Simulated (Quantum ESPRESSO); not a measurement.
```
CELL_PARAMETERS angstrom
      5.69630     0.00000     0.00000
      0.00000     5.69630     0.00000
      0.00000     0.00000     5.69630
ATOMIC_POSITIONS crystal
  Rb 0.50000 0.50000 0.50000
  Sr 0.00000 0.00000 0.00000
  Cl 0.50000 0.00000 0.00000
  Cl 0.00000 0.50000 0.00000
  Cl 0.00000 0.00000 0.50000
```
The cell comes from the Materials Project (a computed structure). It is RbSrCl3 in Pm-3m; whether this form has been observed was not checked. Stability against distortions was not tested.

A lattice sum over point charges, one formal value an element (Rb +1, Sr +2, Cl -1), with no Sternheimer factor, costs far less than a self-consistent run. Taken along the main axis of each site's self-consistent tensor, it gives:

| site | V along that axis, point charges (a.u.) |
|---|---|
| Cl (atoms 3, 4, 5) | 0.034 |

**Question.** How do the values of the PAW reconstruction of the field gradient on a scalar-relativistic PBE ground state (a modified build of Quantum ESPRESSO, JTH datasets) compare?

**Answer.** 
| site | Vzz, PAW (a.u.) | PAW over point charges |
|---|---|---|
| Cl | 0.213 | 6.2 |
  Cores are frozen. Against all-electron runs on small test molecules, this scheme's |Vzz| missed by −3 to −9 % on Cl.
